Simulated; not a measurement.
Input:

Input:
```yaml
crystal:
  lattice:
    - [4.2101686172, 0.0, 0.0]
    - [-2.1050843086, 3.6461129767, 0.0]
    - [0.0, 0.0, 5.1905379261]
  atoms:
    - { symbol: Al, position: [0.0, 0.0, 0.0] }
    - { symbol: Al, position: [0.3333333333, 0.6666666667, 0.646902431] }
    - { symbol: Al, position: [0.6666666667, 0.3333333333, 0.353097569] }
    - { symbol: Pt, position: [0.3333333333, 0.6666666667, 0.1661217792] }
    - { symbol: Pt, position: [0.6666666667, 0.3333333333, 0.8338782208] }
kpoints:
  mp_grid: { grid: [11, 11, 8] }
hamiltonian:
  xc: r2scan
  pseudopotentials: { kind: paw }
scf:
  occupations: { method: gaussian, width: 0.1 }
relax:
  f_tol: 0.01
  max_steps: 60
  cell: { stress_tol: 0.015 }
output: { eigenvalues: true }
```

Output (shortened):

```
Pseudopotential: Al, paw, valence charge 3
Pseudopotential: Pt, paw, valence charge 18
Functional definition: r2SCAN
Crystal: 5 atoms, lattice volume = 79.679 Å³
Basis set: ecut = 500 eV, 2041 PW (Γ), exchange–correlation on 128×128×160 points (64 copies of the dense FFT grid, shifted against one another)
Bands: 28, of which v1, the nominal top of the filled ones, is band 23 counted from 1 (22 counted from 0)
Symmetry: 12 space group operations
Space group: P-3m1 (ITA 164), of the structure as read, at distance tolerance 4.3e-5 Å
k-points: 110 of 968
SCF iter   1: F=—  HF=-26700.211230 eV  |F-HF|=—  |Δ(HF+E_count)|=         —  Δρ=1.38e-2  dr2=2.62e-1  dr2_τ=8.18e-2  ethr=1.77e-3  ⟨swp⟩=6.5  Hψ=14444  notcnv=0
preconditioner: auto → Kerker (q_TF=auto, 2.480 Å⁻¹)
SCF iter   2: F=—  HF=-26700.222132 eV  |F-HF|=—  |Δ(HF+E_count)|=   1.09e-2  Δρ=4.34e-3  dr2=2.47e-2  dr2_τ=6.96e-3  ethr=5.82e-4  ⟨swp⟩=2.6  Hψ=5668  notcnv=0  defer=110
SCF iter   3: F=—  HF=-26700.220892 eV  |F-HF|=—  |Δ(HF+E_count)|=   1.24e-3  Δρ=2.41e-3  dr2=5.46e-3  dr2_τ=1.15e-4  ethr=5.49e-5  ⟨swp⟩=2.3  Hψ=4437  notcnv=0  defer=110
SCF iter   4: F=—  HF=-26700.220030 eV  |F-HF|=—  |Δ(HF+E_count)|=   8.63e-4  Δρ=4.82e-4  dr2=3.11e-4  dr2_τ=2.20e-5  ethr=1.21e-5  ⟨swp⟩=2.3  Hψ=5171  notcnv=0  defer=110
SCF iter   5: F=—  HF=-26700.220023 eV  |F-HF|=—  |Δ(HF+E_count)|=   6.44e-6  Δρ=1.12e-4  dr2=1.67e-5  dr2_τ=3.92e-6  ethr=6.92e-7  ⟨swp⟩=2.0  Hψ=4397  notcnv=0  defer=110
SCF iter   6: F=—  HF=-26700.220033 eV  |F-HF|=—  |Δ(HF+E_count)|=   1.02e-5  Δρ=4.51e-5  dr2=3.98e-6  dr2_τ=3.15e-8  ethr=3.72e-8  ⟨swp⟩=2.2  Hψ=4549  notcnv=0  defer=110
SCF iter   7: F=—  HF=-26700.220033 eV  |F-HF|=—  |Δ(HF+E_count)|=   6.15e-8  Δρ=1.25e-5  dr2=2.23e-7  dr2_τ=1.15e-8  ethr=8.84e-9  ⟨swp⟩=2.0  Hψ=4464  notcnv=0  defer=110
SCF iter   8: F=-26700.220033 eV  HF=-26700.220033 eV  |F-HF|=1.30e-9  |Δ(HF+E_count)|=   1.59e-8  Δρ=2.23e-6  dr2=3.00e-9  dr2_τ=1.42e-10  ethr=2.22e-10  ⟨swp⟩=9.3  Hψ=13025  notcnv=0
SCF 1 converged in 8 iterations: F = -26700.220033 eV  dr2 = 3.00e-9
relax step   1: F+E_penalty+E_count = -26700.22003322 eV  Δ(F+E_penalty+E_count) = +0.000e0 eV  max|allowed force component| = 9.448e-3 eV/Å  Δτ_max = 0.0000 Å  P = +0.038 GPa  Ω = 79.679 Å³  (8 SCF iters, dr2 threshold 1.00e-7 eV, accepted)
Crystal: 5 atoms, lattice volume = 79.708 Å³
iter 1 solved again at ethr=3.92e-8 eV; its pass at ethr=3.10e-3 eV (dr2=1.76e-5 eV) is discarded
SCF iter   1: F=—  HF=-26700.220025 eV  |F-HF|=—  |Δ(HF+E_count)|=         —  Δρ=1.27e-4  dr2=1.81e-5  dr2_τ=1.28e-4  ethr=3.92e-8  ⟨swp⟩=3.1  Hψ=17062  notcnv=0
preconditioner: auto → Kerker (q_TF=auto, 2.480 Å⁻¹)
SCF iter   2: F=—  HF=-26700.220097 eV  |F-HF|=—  |Δ(HF+E_count)|=   7.18e-5  Δρ=6.83e-5  dr2=3.72e-6  dr2_τ=3.17e-7  ethr=3.92e-8  ⟨swp⟩=2.0  Hψ=4982  notcnv=0
SCF iter   3: F=—  HF=-26700.220097 eV  |F-HF|=—  |Δ(HF+E_count)|=   3.07e-8  Δρ=2.39e-5  dr2=6.14e-7  dr2_τ=4.65e-8  ethr=8.27e-9  ⟨swp⟩=2.0  Hψ=4669  notcnv=0
SCF iter   4: F=-26700.220097 eV  HF=-26700.220097 eV  |F-HF|=2.73e-9  |Δ(HF+E_count)|=   6.02e-9  Δρ=5.99e-6  dr2=3.25e-8  dr2_τ=9.58e-10  ethr=9.85e-11  ⟨swp⟩=3.3  Hψ=13057  notcnv=0
SCF 2 converged in 4 iterations: F = -26700.220097 eV  dr2 = 3.25e-8
relax step   2: F+E_penalty+E_count = -26700.22009677 eV  Δ(F+E_penalty+E_count) = -6.354e-5 eV  max|allowed force component| = 5.386e-3 eV/Å  Δτ_max = 0.0014 Å  P = -0.006 GPa  Ω = 79.708 Å³  energy of the carried Pulay correction = -6.154e-6 eV  (4 SCF …
Crystal: 5 atoms, lattice volume = 79.708 Å³
iter 1 solved again at ethr=1.05e-7 eV; its pass at ethr=3.10e-3 eV (dr2=4.75e-5 eV) is discarded
SCF iter   1: F=—  HF=-26700.220080 eV  |F-HF|=—  |Δ(HF+E_count)|=         —  Δρ=5.03e-5  dr2=6.73e-8  dr2_τ=5.46e-9  ethr=1.05e-7  ⟨swp⟩=3.5  Hψ=22852  notcnv=0
preconditioner: auto → Kerker (q_TF=auto, 2.480 Å⁻¹)
SCF iter   2: F=—  HF=-26700.220098 eV  |F-HF|=—  |Δ(HF+E_count)|=   1.77e-5  Δρ=2.56e-5  dr2=2.58e-8  dr2_τ=1.08e-7  ethr=1.50e-10  ⟨swp⟩=2.2  Hψ=5492  notcnv=0
SCF iter   3: F=—  HF=-26700.220102 eV  |F-HF|=—  |Δ(HF+E_count)|=   4.01e-6  Δρ=2.01e-6  dr2=1.93e-9  dr2_τ=5.75e-10  ethr=5.74e-11  ⟨swp⟩=2.0  Hψ=4653  notcnv=0
SCF iter   4: F=—  HF=-26700.220102 eV  |F-HF|=—  |Δ(HF+E_count)|=   1.69e-8  Δρ=6.63e-7  dr2=5.25e-10  dr2_τ=1.23e-10  ethr=4.29e-12  ⟨swp⟩=2.0  Hψ=4660  notcnv=0
SCF iter   5: F=—  HF=-26700.220102 eV  |F-HF|=—  |Δ(HF+E_count)|=  2.26e-10  Δρ=1.99e-7  dr2=4.25e-11  dr2_τ=1.05e-11  ethr=1.17e-12  ⟨swp⟩=2.2  Hψ=4401  notcnv=0
SCF iter   6: F=—  HF=-26700.220102 eV  |F-HF|=—  |Δ(HF+E_count)|=  3.64e-12  Δρ=8.12e-8  dr2=8.39e-12  dr2_τ=1.82e-13  ethr=1.00e-12  ⟨swp⟩=1.0  Hψ=3080  notcnv=0
SCF iter   7: F=-26700.220102 eV  HF=-26700.220102 eV  |F-HF|=3.64e-11  |Δ(HF+E_count)|=  1.82e-11  Δρ=2.44e-8  dr2=8.50e-13  dr2_τ=3.37e-14  ethr=1.00e-12  ⟨swp⟩=5.2  Hψ=12576  notcnv=0
SCF 3 converged in 7 iterations: F = -26700.220102 eV  dr2 = 8.50e-13
relax step   3: F+E_penalty+E_count = -26700.22010196 eV  Δ(F+E_penalty+E_count) = -5.189e-6 eV  max|allowed force component| = 5.342e-3 eV/Å  Δτ_max = 0.0000 Å  P = -0.006 GPa  Ω = 79.708 Å³  stress off target by 9.38e-3 GPa  SCF on the basis re-selected at …
basis re-selected at this cell: Δ(F+E_penalty+E_count) = -5.189e-6 eV, ΔP =  0.000 GPa vs the last step
the relaxation is at rest under the 12 symmetry operations that the run kept from its start: a minimum is not shown …
SCF converged after 7 iterations
Free energy (F): -26700.220102 eV
Harris-Foulkes:  -26700.220102 eV  (|F-HF|=3.64e-11)
Internal energy: -26700.214782 eV  (E = F + TS)
E sigma→0 (E₀):  -26700.217442 eV
Entropy (-TS):   -0.005320 eV (-1.064 meV/atom)
Fermi energy:    13.617478 eV
--- Per-component energies (eV) ---
  E_band       = -586.067852
  E_kinetic    = 1353.326345
  E_local      = -5258.781278  (includes V_loc(G=0)·N_el)
  E_nonlocal   = 426.401041
  E_hartree    = 2114.660175
  E_xc         = -616.243990
  E_vxc        = -779.122594  (∫ρ·V_xc dr)
  E_paw        = -20378.543218  (= ΣΔE_a)
  E_vpaw       = -606.012033  (= ΣTr[D̂ρ^β])
  E_aug_tail   = 0.000284  (compensation charges beyond the density's cutoff)
  E_vtau       = 48.800079  (kinetic-family band-sum trace: ∫τ·v_τ [+ j·A + Jᵃ·Aᵃ] dr)
  E_ewald      = -4340.390829
  E_core_change = -0.643313  (= ΣΔE_core)
  E_smearing   = -0.005320  (= −TS)
  E_closure    =  0.000000  (closes the sum)
  Σ components = -26700.220102   (vs F -26700.220102, Δ=0.00e0)
  [band-id]    e_kinetic+e_local+e_nonlocal+2·e_hartree+e_vxc+e_vpaw+e_augmentation_tail+e_vtau = -586.067805   (vs E_band -586.067852, Δ=4.66e-5)
--- Forces (eV/Å), atoms counted from 1 ---
  atom   1  Al     0.00000000     0.00000000     0.00000000
  atom   2  Al     0.00000000     0.00000000    -0.00298226
  atom   3  Al     0.00000000     0.00000000     0.00298226
  atom   4  Pt     0.00000000     0.00000000    -0.00534195
  atom   5  Pt     0.00000000     0.00000000     0.00534195
  max |Σ_I F_I| component: 1.85e-17 eV/Å
--- Stress (GPa, compression-positive) ---
       -0.009382       0.000000       0.000000
        0.000000      -0.009382       0.000000
        0.000000       0.000000       0.001416
  P = ⅓ Tr σ = -0.0058 GPa (-0.058 kbar)
--- Band table (eV; the first three rows and the last of 110) ---
  k-point 0: bands = ["-87.5335", "-87.5268", "-41.2031", "-41.1748", "-41.1748", "-41.1502", "-41.1230", "-41.1230", "2.1165", "6.2574", "7.5535", "7.5535", "7.6316", "8.2787", "8.2787", "9.4574", "9.4574", "10.7210", "10.7210", "10.8338", "11.5013", …
  k-point 1: bands = ["-87.5335", "-87.5268", "-41.2029", "-41.1748", "-41.1748", "-41.1505", "-41.1230", "-41.1230", "2.2086", "6.0906", "7.5218", "7.5218", "7.5298", "8.2633", "8.2633", "9.5238", "9.5238", "10.3726", "10.7248", "10.7248", "12.4206", …
  k-point 2: bands = ["-87.5335", "-87.5268", "-41.2026", "-41.1747", "-41.1747", "-41.1511", "-41.1231", "-41.1231", "2.4721", "5.5781", "7.4201", "7.4540", "7.4540", "8.2185", "8.2185", "9.7063", "9.7063", "10.0458", "10.7059", "10.7059", "13.9131", …
  k-point 109: bands = ["-87.5305", "-87.5298", "-41.2015", "-41.2005", "-41.1849", "-41.1279", "-41.1245", "-41.1157", "6.2050", "6.3430", "6.8385", "7.0336", "7.1896", "8.1506", "8.7461", "8.8759", "8.9729", "9.7622", "10.3407", "10.7011", "10.9241", …
--- Relaxed structure (2 steps of the walk, 2 accepted, 1 SCFs on fresh bases) ---
  F+E_penalty+E_count = -26700.22010196 eV   max|allowed force component| = 5.342e-3 eV/Å   (the final SCF, on the basis selected at the relaxed cell)
  cell:  # Å, volume = 79.7078 Å³
    - [4.2126265780131265, 0.0, 0.0]
    - [-2.1063132890065632, 3.648241633216875, 0.0]
    - [0.0, 0.0, 5.186376060924416]
  atoms:
    - { symbol: Al, position: [0.0, 0.0, 0.0] }
    - { symbol: Al, position: [0.3333333333333333, 0.6666666666666666, 0.6471766693276193] }
    - { symbol: Al, position: [0.6666666666666666, 0.3333333333333333, 0.3528233306723806] }
    - { symbol: Pt, position: [0.3333333333333333, 0.6666666666666666, 0.16609697011523097] }
    - { symbol: Pt, position: [0.6666666666666666, 0.3333333333333333, 0.8339030298847688] }
```

Cost: very roughly 100 core-seconds on shared cores.

The first step of the workflow began from a Materials Project structure, measured or hypothetical; the Crystallography Open Database copy checked does not list it. Its standing as an ambient phase is unchecked. The r²SCAN relaxation kept the symmetry of its start; its stability against distortions is not shown here. No spin polarisation was allowed. Scalar-relativistic: spin–orbit coupling is off unless named, which matters more the heavier the elements.

Potentials: the later of the program's two PAW sets.

The program is a plane-wave DFT code.
